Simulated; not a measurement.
Starting cell, ZrSi2 (C49 type, space group Cmcm):

```
ZrSi2
1.0
    1.85222    -7.39608     0.00000
    1.85222     7.39608     0.00000
    0.00000     0.00000     3.67894
Si Zr
4 2
Cartesian
  1.85222  -6.60976   2.75920
  1.85222   6.60976   0.91973
  1.85222   3.70120   2.75920
  1.85222  -3.70120   0.91973
  1.85222  -1.55869   2.75920
  1.85222   1.55869   0.91973
```

In this cell atom 1 (Si, nearest neighbour Si at 2.420 Å; its periodic images, 3.7 Å or more away, move with it) is moved by s along Cartesian [111], unit vector (0.577, 0.577, 0.577); all other atoms and the cell stay fixed.

Level of theory: PBE (plane waves to 420 eV, PAW, scalar-relativistic). k mesh 10×10×10 (Γ-centred), Fermi-Dirac smearing 0.05 eV. Energies are smeared free energies. Stress and pressure are positive under compression. With partly filled bands, energies and forces of such displacements shift with the k mesh and the smearing. F∥ is the force on the atom along that direction. Relaxed ZrSi2 has the space group of a phase filed in the COD or a table of measured cells, and wasn't matched to it further. ZrSi2 is run without spin polarisation. ZrSi2 was relaxed with its symmetry unable to fall. The zero of ΔE is the undisplaced structure.

```
s (Å)   ΔE (meV/cell)  F∥ (eV/Å)  P (GPa)
------  -------------  ---------  -------
-0.240            300      2.610      1.7
-0.192            189      2.031      1.1
-0.144            104      1.486      0.7
-0.096     (withheld)      0.968      0.4
-0.048     (withheld)      0.473      0.1
0.000               0     -0.007      0.0
0.048      (withheld)     -0.476     -0.1
0.096      (withheld)     -0.942      0.0
0.144             102     -1.413      0.1
0.192             181     -1.895      0.3
0.240      (withheld)     -2.397      0.6
```

**Question.** Some entries are withheld; supply them.

**Answer.** 
- -0.096, ΔE (meV/cell): 46
- -0.048, ΔE (meV/cell): 11
- 0.048, ΔE (meV/cell): 12
- 0.096, ΔE (meV/cell): 46
- 0.240, ΔE (meV/cell): 284

(For displaced atoms, the force is minus the slope of the energy, and its curvature is a force constant, which sets phonon frequencies.)
